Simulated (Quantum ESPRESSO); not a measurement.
pw.x input (Quantum ESPRESSO 7.5; PBE, PseudoDojo standard norm-conserving files, scalar-relativistic):

```
&CONTROL
  calculation = 'scf'
  pseudo_dir = './pseudo'
  outdir = './out'
  tprnfor = .true.
  tstress = .true.
/
&SYSTEM
  ibrav = 0
  nat = 3
  ntyp = 2
  ecutwfc = 86.0
  ecutrho = 344.0
  occupations = 'smearing'
  smearing = 'fd'
  degauss = 0.002
  nbnd = 27
  assume_isolated = '2D'
/
&ELECTRONS
  conv_thr = 3e-10
/
ATOMIC_SPECIES
Se 78.9710 Se.upf
W 183.8400 W.upf
CELL_PARAMETERS angstrom
  3.271269164656   0.000000000000   0.000000000000
 -1.635634582328   2.833002199208   0.000000000000
  0.000000000000   0.000000000000  16.300000000000
ATOMIC_POSITIONS crystal
Se   0.000000000000   0.000000000000  -0.102634171500
Se   0.000000000000   0.000000000000   0.102634171500
W   0.333333333333   0.666666666667   0.000000000000
K_POINTS automatic
12 12 1 0 0 0
```

End of the output:

```
     total energy              =    -636.76939759 Ry
     estimated scf accuracy    <       0.00000051 Ry
     total energy              =    -636.76939769 Ry
     estimated scf accuracy    <          9.7E-09 Ry
     total energy              =    -636.76939769 Ry
     estimated scf accuracy    <          7.2E-10 Ry
[...]
     the Fermi energy is    -4.0442 ev
!    total energy              =    -636.76939769 Ry
     estimated scf accuracy    <          3.2E-11 Ry
     smearing contrib. (-TS)   =      -0.00000000 Ry
     internal energy E=F+TS    =    -636.76939769 Ry
     The total energy is F=E-TS. E is the sum of the following terms:
     one-electron contribution =   -3880.32352067 Ry
     hartree contribution      =    1924.70539836 Ry
     xc contribution           =    -130.10695321 Ry
     ewald contribution        =    1448.95567783 Ry
     convergence has been achieved in  10 iterations
     Forces acting on atoms (cartesian axes, Ry/au):
     atom    1 type  1   force =     0.00000000    0.00000000   -0.01684549
     atom    2 type  1   force =     0.00000000    0.00000000    0.01684549
     atom    3 type  2   force =     0.00000000    0.00000000    0.00000000
     Total force =     0.023823     Total SCF correction =     0.000072
```
In a gapped system the printed Fermi energy is only some level inside the gap.

Spin-orbit coupling is not included.

Geometry relaxed with PBEsol.
